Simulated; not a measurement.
Cs₂KInF₆ in space group Fm-3m (No. 225; K on 4b, Cs on 8c, In on 4a, F on 24e) at seven volumes, plane-wave PAW PBEsol, atoms relaxed at each in a fixed cubic cell. One row is withheld.

```csv
V (Å³/atom),P (GPa),gap on the k-mesh (eV)
17.930,4.32,5.99
18.522,2.60,5.89
19.113,1.16,5.78
19.704,0.00,5.68
20.295,-0.93,5.59
20.886,-1.70,5.48
21.477,?,?
```

Fit the shown pressures and predict the withheld one.

P = (3/2)B₀(x^(7/2) − x^(5/2))[1 + (3/4)(B′ − 4)(x − 1)] with x = (V₀/V)^(2/3). Least squares on the six rows gives V₀ = 19.709 Å³/atom, B₀ = 34.7 GPa, B′ = 5.83. At V = 21.477, x = 0.9443 and P = -2.32 GPa. The run itself gave -2.31 GPa.

Do the same for the gap.

A parabola in y = ln(V/V₀) gives E_g = 5.68 + (-3.4)y + (-1)y² eV; at y = 0.0859 that is 5.38 eV. The run gave 5.38 eV.

The first step of the workflow began from a Materials Project structure, measured or hypothetical; the Crystallography Open Database copy checked does not list it. Its standing as an ambient phase is unchecked. The cell was relaxed with PBEsol under the symmetry of its start; whether a distortion lowers the energy is not shown. Scalar-relativistic: spin–orbit coupling is off unless named, which matters more the heavier the elements.

Potentials: the later of the program's two PAW sets.
